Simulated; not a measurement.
Settings and field gradients in GaAs with Sb replacing As

Cell: a supercell of GaAs (zinc blende type, F-43m) built from an entry of the Crystallography Open Database (COD), with all atoms left at the host's positions.

Space group F-43m (No. 216); a = 16.9611 Å.

```
site  Wyckoff  site symmetry       x       y       z
 Ga1      16e            .3m  0.4167  0.0833  0.4167
 Ga3      24g           2.mm  0.7500  0.0833  0.7500
 Ga5      48h            ..m  0.7500  0.9167  0.5833
Ga14       4d           -43m  0.7500  0.7500  0.7500
Ga18      16e            .3m  0.0833  0.5833  0.9167
  Sb       4a           -43m  0.5000  0.0000  0.5000
As29      48h            ..m  0.6667  0.0000  0.6667
As32      16e            .3m  0.8333  0.8333  0.6667
As36      16e            .3m  0.1667  0.6667  0.8333
As42      24f           2.mm  0.0000  0.6667  0.0000
```

One atom of each set is listed; the run and its k-mesh use a cell of 54 atoms with edges of 11.99, 11.99, 11.99 Å.

Reference run. All values are calculated (DFT, PBE, plane waves and PAW, scalar-relativistic, 420 eV cutoff, Γ-centred 2×2×2 k-points, Fermi–Dirac smearing 0.01 eV), not measured.

It gives V_zz (10²¹ V/m²) Ga1 -2.70 (η 0.00), As29 -0.41 (η 0.08), among others. Each of these runs changes the input as listed (caps on SCF iterations aside):

A. accuracy: not typed → high
B. hamiltonian.xc: pbe → rpbe; kpoints.mp_grid.shift: not typed → [0.5, 0.5, 0.5]

(1) Which of these changes matter for the gradients?

Results:

(1) 

```json
{"run": "A", "Ga1 V_zz (η)": "-2.70 (0.00)", "As29 V_zz (η)": "-0.41 (0.08)", "largest change of a gradient tensor, all atoms": "0.00", "note": "converged"}
{"run": "B", "Ga1 V_zz (η)": "-2.29 (0.00)", "As29 V_zz (η)": "1.03 (0.28)", "largest change of a gradient tensor, all atoms": "1.62", "note": "converged; another functional; the mesh lowers the symmetry; on As29 the largest value lies along another axis"}
```

Run B moves them most, on Sb (V_zz from 0.00 to 1.62); against its own size the tensor moves most on As29 among sites above 0.3 (by 1.09, V_zz from -0.41 to 1.03).

Run B changes hamiltonian.xc, kpoints.mp_grid.shift together, so the table can't tell their shares apart.

On the reference run: The defect repeats with the cell of 54 atoms, so it feels its images: sites between two images don't show the values beside a lone defect, and zeros or small values of η there can come from the images' arrangement. Without spin–orbit coupling (the program notes it for Sb) the gradients can shift by some per cent, and by up to a factor of two, as the program warns. With a gap of 0.5 eV on this mesh, small gradients can still move by 0.1 × 10²¹ V/m² or more as the k-mesh gets denser. The neighbours have not yet relaxed around the defect (largest force 1.5 eV/Å), so a real crystal will differ.

Timing: 3 timed runs behind this (inputs of 54 atoms) took 32 to 41 s of wall time each, on 4 threads of Intel Xeon 6975P-C (Granite Rapids). Launch command: `dft run input.yaml --threads 4 --pin off --max-ram 8192MiB --backend cpu --events-out ev --progress --plain --runs-dir out`. The machines were shared with other jobs. The program was a development build.
